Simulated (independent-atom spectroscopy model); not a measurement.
Model calculation of the refractive index n = 1 − δ + i β from Henke atomic scattering factors, independent atoms; the tables cover 30 eV to 30 keV.

The intended calculation: TiTeSe, density 5.415 g/cm³, photon energy 6403.8 eV.

Problem. This was typed. What does the program do?

```yaml
formula: TiTeSe
density: 5415   # g/cm3
photon_energy: 6403.8   # eV
```

Solution. It runs and returns δ = 2.280e-02, β = 3.080e-03. The density was typed in kg/m³, 1000 times too large, and δ and β scale with it. The sound input gives δ = 2.280e-05 and β = 3.080e-06.
